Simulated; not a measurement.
GaSe:
```
CELL_PARAMETERS angstrom
      1.85719     1.07225     7.81700
     -1.85719     1.07225     7.81700
      0.00000    -2.14450     7.81700
ATOMIC_POSITIONS crystal
  Ga 0.05144 0.05144 0.05144
  Ga 0.94892 0.94892 0.94892
  Se 0.76756 0.76756 0.76756
  Se 0.56606 0.56606 0.56606
```

Relaxed with LDA. Special points in fractions of this cell's reciprocal vectors: Γ (0.000, 0.000, 0.000); T (0.500, 0.500, 0.500); H2 (0.821, 0.179, 0.500); H0 (0.500, -0.179, 0.179); L (0.500, 0.000, 0.000); S0 (0.340, -0.340, 0.000); S2 (0.660, 0.000, 0.340); F (0.500, 0.000, 0.500).

Question: List the band energies nearest the valence-band maximum at these points for LDA in a plane-wave PAW code.

Answer: In eV from the valence-band maximum; about four levels below and three above (degenerate sets whole), none deeper than 8.9 eV; points with the same levels are listed once.

| k | below | above |
|---|---|---|
| Γ | -1.45 -1.45 -1.44 -1.44 | 1.83 2.11 3.88 3.88 |
| T | -1.58 -1.58 -1.30 -1.30 0.00 | 0.78 2.03 3.80 3.80 |
| H2 | -4.61 -3.16 -2.76 -2.37 | 1.41 2.54 3.70 |
| L | -2.88 -2.82 -2.79 -2.18 | 0.94 1.70 3.63 |
| S0 | -4.63 -3.20 -2.74 -2.33 | 1.46 2.42 3.82 |
| F | -3.12 -3.05 -2.53 -2.11 | 0.87 1.71 3.24 |

Space group R3m. The workflow started from a Materials Project entry (that database holds measured and hypothetical structures alike); the Crystallography Open Database copy checked does not list it. It is γ-GaSe, a known rhombohedral stacking of the layers; other stackings of the same layers also occur at ambient conditions. The cell was relaxed with LDA under the symmetry of its start; whether a distortion lowers the energy is not shown. A crystal of weakly bound layers computed without a dispersion correction: the cell and the soft elastic constants depend strongly on that. Spin–orbit coupling is left out wherever it is not named.

Potentials: the earlier of the program's two PAW sets. The files were generated under PBE; for other functionals the program regenerates the frozen cores, and for LDA and PBEsol the local potential too.
